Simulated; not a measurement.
Input:

Input:
```yaml
crystal:
  lattice:
    - [-1.8696792054, 1.8696792054, 4.7274050617]
    - [1.8696792054, -1.8696792054, 4.7274050617]
    - [1.8696792054, 1.8696792054, -4.7274050617]
  atoms:
    - { symbol: Ti, position: [0.75, 0.25, 0.5] }
    - { symbol: Ti, position: [0.0, 0.0, 0.0] }
    - { symbol: O, position: [0.9579873337, 0.4579873337, 0.5] }
    - { symbol: O, position: [0.7920126663, 0.7920126663, 0.0] }
    - { symbol: O, position: [0.5420126663, 0.0420126663, 0.5] }
    - { symbol: O, position: [0.2079873337, 0.2079873337, 0.0] }
kpoints:
  mp_grid: { grid: [10, 10, 10] }
  band_path:
    path:
      - [[0.0, 0.0, 0.0], [0.0, 0.0, 0.5], [0.25, 0.25, 0.25], [0.0, 0.5, 0.0], [0.0, 0.0, 0.0], [0.5, 0.5, -0.5], [0.2891046653, 0.7108953347, -0.2891046653]]  # Γ-X-P-N-Γ-M-S
      - [[-0.2891046653, 0.2891046653, 0.2891046653], [0.0, 0.0, 0.0]]  # S_0-Γ
      - [[0.0, 0.0, 0.5], [-0.0782093305, 0.0782093305, 0.5]]  # X-R
      - [[0.5, 0.5, -0.0782093305], [0.5, 0.5, -0.5]]  # G-M
      - [VBM, CBM]
    npoints: 12
basis: { xc_grid: 2 }
hamiltonian:
  xc: lda
  pseudopotentials: { kind: paw }
scf:
  n_extra_bands: 12
  convergence: { dr2_threshold: 0.0000000001 }
  occupations: { method: fixed }
checkpoint: { write: static.run }
output:
  forces: true
  stress: true
  eigenvalues: true
  cutoff_correction: 700 eV
  dos:
    e_range: [-15.0, 12.0]
    de: 0.05
    nscf_kmesh: { grid: [16, 16, 16] }
    projected: { site_lists: { cell: [O, Ti] } }
```

Output (shortened):

```
basis.fft_grid_basis auto: the FFT boxes are laid along the combinations [[1, 0, 1], [0, 1, 1], [0, 0, 1]] of the cell's own vectors, 3.739, 3.739 and 5.417 Å …
Pseudopotential: Ti, paw, valence charge 12
Pseudopotential: O, paw, valence charge 6
Functional definition: SPW92
Crystal: 6 atoms, lattice volume = 66.102 Å³
Basis set: ecut = 420 eV, 1283 PW (Γ), FFT grids on a1+a3, a2+a3, a3, exchange–correlation on 50×50×80 points (8 copies of the dense FFT grid, shifted against one another)
Bands: 36, of which v1, the nominal top of the filled ones, is band 24 counted from 1 (23 counted from 0)
Symmetry: 16 space group operations
Space group: I41/amd (ITA 141), of the structure as read, at distance tolerance 4.0e-5 Å
k-points: 102 of 1000
SCF iter   1: F=—  HF=-7130.514010 eV  |F-HF|=—  |Δ(HF+E_count)|=         —  Δρ=1.90e-2  dr2=2.08e-1  ethr=1.77e-3  ⟨swp⟩=4.0  Hψ=12978  notcnv=0  defer=834
preconditioner: auto → none
SCF iter   2: F=—  HF=-7130.523470 eV  |F-HF|=—  |Δ(HF+E_count)|=   9.46e-3  Δρ=2.16e-2  dr2=2.83e-1  ethr=4.34e-4  ⟨swp⟩=2.0  Hψ=6263  notcnv=0  defer=987
SCF iter   3: F=—  HF=-7130.466318 eV  |F-HF|=—  |Δ(HF+E_count)|=   5.72e-2  Δρ=3.13e-3  dr2=3.09e-3  ethr=4.34e-4  ⟨swp⟩=2.0  Hψ=4557  notcnv=0  defer=953
SCF iter   4: F=—  HF=-7130.465979 eV  |F-HF|=—  |Δ(HF+E_count)|=   3.39e-4  Δρ=9.09e-4  dr2=2.40e-4  ethr=6.44e-6  ⟨swp⟩=2.0  Hψ=5702  notcnv=0  defer=1016
SCF iter   5: F=—  HF=-7130.465944 eV  |F-HF|=—  |Δ(HF+E_count)|=   3.57e-5  Δρ=3.68e-4  dr2=8.43e-5  ethr=5.00e-7  ⟨swp⟩=3.0  Hψ=5663  notcnv=0  defer=1020
SCF iter   6: F=—  HF=-7130.465924 eV  |F-HF|=—  |Δ(HF+E_count)|=   1.94e-5  Δρ=5.20e-5  dr2=1.29e-6  ethr=1.76e-7  ⟨swp⟩=2.1  Hψ=4094  notcnv=0  defer=612
SCF iter   7: F=—  HF=-7130.465929 eV  |F-HF|=—  |Δ(HF+E_count)|=   4.31e-6  Δρ=7.04e-6  dr2=2.50e-8  ethr=2.70e-9  ⟨swp⟩=2.2  Hψ=5760  notcnv=0  defer=612
SCF iter   8: F=—  HF=-7130.465929 eV  |F-HF|=—  |Δ(HF+E_count)|=   4.05e-9  Δρ=1.03e-6  dr2=6.78e-10  ethr=5.21e-11  ⟨swp⟩=2.2  Hψ=4343  notcnv=0  defer=612
SCF iter   9: F=-7130.465929 eV  HF=-7130.465929 eV  |F-HF|=2.73e-12  |Δ(HF+E_count)|=  1.64e-10  Δρ=7.46e-8  dr2=1.92e-12  ethr=1.00e-12  ⟨swp⟩=10.2  Hψ=16602  notcnv=0
SCF 1 converged in 9 iterations: F = -7130.465929 eV  dr2 = 1.92e-12
NSCF: frozen V_eff on 30 k-points
NSCF: frozen V_eff on 30 k-points
NSCF: frozen V_eff on 29 k-points
NSCF: frozen V_eff on 11 k-points
NSCF: frozen V_eff on 9 k-points
NSCF: frozen V_eff on 6 k-points
NSCF: frozen V_eff on 9 k-points
NSCF: frozen V_eff on 6 k-points
NSCF: frozen V_eff on 6 k-points
NSCF: frozen V_eff on 6 k-points
NSCF: frozen V_eff on 125 k-points
NSCF: frozen V_eff on 349 k-points
SCF converged after 9 iterations
Free energy (F): -7130.465929 eV
Harris-Foulkes:  -7130.465929 eV  (|F-HF|=2.73e-12)
Internal energy: -7130.465929 eV  (E = F + TS)
E sigma→0 (E₀):  -7130.465929 eV
Estimated correction to a cutoff of 700 eV: -0.037787 eV
Fermi energy:    7.346373 eV
--- Per-component energies (eV) ---
  E_band       = -446.642555
  E_kinetic    = 1246.004866
  E_local      = -3527.973421  (includes V_loc(G=0)·N_el)
  E_nonlocal   = 212.204141
  E_hartree    = 1362.802578
  E_xc         = -486.067540
  E_vxc        = -619.804382  (∫ρ·V_xc dr)
  E_paw        = -2581.706496  (= ΣΔE_a)
  E_vpaw       = -482.689085  (= ΣTr[D̂ρ^β])
  E_aug_tail   = 0.010206  (compensation charges beyond the density's cutoff)
  E_ewald      = -3356.779850
  E_core_change = 1.039587  (= ΣΔE_core)
  E_smearing   =  0.000000  (= −TS)
  E_closure    =  0.000000  (closes the sum)
  Σ components = -7130.465929   (vs F -7130.465929, Δ=0.00e0)
  [band-id]    e_kinetic+e_local+e_nonlocal+2·e_hartree+e_vxc+e_vpaw+e_augmentation_tail = -446.642519   (vs E_band -446.642555, Δ=3.59e-5)
--- Forces (eV/Å), atoms counted from 1 ---
  atom   1  Ti     0.00000000     0.00000000     0.00000000
  atom   2  Ti     0.00000000     0.00000000     0.00000000
  atom   3  O      0.00000000     0.00000000     0.00000070
  atom   4  O      0.00000000     0.00000000    -0.00000070
  atom   5  O      0.00000000     0.00000000    -0.00000070
  atom   6  O      0.00000000     0.00000000     0.00000070
  max |Σ_I F_I| component: 4.45e-18 eV/Å
--- Stress (GPa, compression-positive) ---
       -0.001521       0.000000       0.000000
        0.000000      -0.001521       0.000000
        0.000000       0.000000       0.004288
  P = ⅓ Tr σ = 0.0004 GPa (0.004 kbar)
--- Band table (eV; the first three rows and the last of 102) ---
  k-point 0: bands = ["-48.2516", "-48.1778", "-25.1092", "-24.8348", "-24.8348", "-24.7517", "-24.7517", "-24.6447", "-10.1434", "-9.0607", "-8.8622", "-8.5317", "3.2546", "3.4366", "3.4366", "3.7766", "5.1814", "5.1814", "5.2937", "6.5707", "6.5959", …
  k-point 1: bands = ["-48.2493", "-48.1791", "-25.1079", "-24.8563", "-24.8421", "-24.7640", "-24.7518", "-24.6409", "-10.0366", "-8.9922", "-8.8154", "-8.4962", "3.2161", "3.2271", "3.3142", "3.7808", "4.9710", "5.2920", "5.4077", "6.3338", "6.3508", …
  k-point 2: bands = ["-48.2427", "-48.1830", "-25.1048", "-24.9079", "-24.8606", "-24.7960", "-24.7491", "-24.6378", "-9.7417", "-8.8178", "-8.6875", "-8.4043", "2.8066", "3.0423", "3.1394", "3.8609", "4.5415", "5.1324", "5.2501", "5.5981", "5.7734", …
  k-point 101: bands = ["-48.2148", "-48.2148", "-24.8816", "-24.8816", "-24.8628", "-24.8628", "-24.7232", "-24.7232", "-9.4948", "-9.4948", "-8.8333", "-8.8333", "3.5276", "3.5276", "3.5295", "3.5295", "5.1863", "5.1863", "5.9640", "5.9640", "6.0724", …
```

Cost: very roughly 60 core-seconds on shared cores.

Space group I4_1/amd (anatase). Symmetry was held in the LDA relaxation; of distortions, only those at the zone centre were tested. No spin polarisation was allowed.

Potentials: the later of the program's two PAW sets.

The program is a plane-wave DFT code.
